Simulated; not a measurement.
Crystals of one structure type (hcp (Mg type)), relaxed and computed with DFT-PBEsol with PAW potentials.

```
crystal       a (Å)  V (Å³/atom)
-------  ----------  -----------
Na            3.700        36.38
Mg            3.189        22.49
Sc       (withheld)   (withheld)
Y             3.600        31.30
Tc            2.724        14.00
Hf            3.160        21.61
Os            2.729        13.89
Tl            3.461        28.59
```

Problem. What belongs in the gaps?

Solution. 
- Sc, a (Å): 3.277
- Sc, V (Å³/atom): 23.63

Not the usual ambient phase: Na, hcp (Mg type). All cells were relaxed under the symmetry of their starts (and spin orders); stability against distortions was not tested throughout. Rows with no word on spin ran without spin polarisation. Scalar-relativistic: spin–orbit coupling is off unless named, which matters more the heavier the elements.

Potentials: the earlier of the program's two PAW sets. The files were generated under PBE; for other functionals the program regenerates the frozen cores, and for LDA and PBEsol the local potential too.
